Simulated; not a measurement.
ZnAu:
```
CELL_PARAMETERS angstrom
      3.14868     0.00000     0.00000
      0.00000     3.14868     0.00000
      0.00000     0.00000     3.14868
ATOMIC_POSITIONS crystal
  Zn 0.50000 0.50000 0.50000
  Au 0.00000 0.00000 0.00000
```

Relaxed with the unnamed program at the r²SCAN level (PAW). Indices refer to the conventional cell of Pm-3m, a = b = c = 3.149 Å, α = β = γ = 90.00°.

Question: Simulate the powder diffraction pattern (neutron, λ = 1.5401 Å; lines above 1 %) up to 2θ = 90°.

Answer: Simulated powder pattern, neutron, λ = 1.5401 Å (kinematic, ideal powder, no thermal factors, coherent scattering alone; the 30 strongest lines at most, above 1 %, up to 2θ = 90°):

```json
[
 {"2θ (°)": "28.31", "d (Å)": "3.149", "I/Imax (%)": "2.1", "hkl": "(100)"},
 {"2θ (°)": "40.47", "d (Å)": "2.226", "I/Imax (%)": "100", "hkl": "(110)"},
 {"2θ (°)": "58.57", "d (Å)": "1.574", "I/Imax (%)": "27", "hkl": "(200)"},
 {"2θ (°)": "66.30", "d (Å)": "1.408", "I/Imax (%)": "1.9", "hkl": "(210)"},
 {"2θ (°)": "73.60", "d (Å)": "1.285", "I/Imax (%)": "78", "hkl": "(211)"},
 {"2θ (°)": "87.53", "d (Å)": "1.113", "I/Imax (%)": "32", "hkl": "(220)"}
]
```

Symmetry was held in the r²SCAN relaxation. Spin–orbit coupling is left out wherever it is not named.

Potentials: the later of the program's two PAW sets.
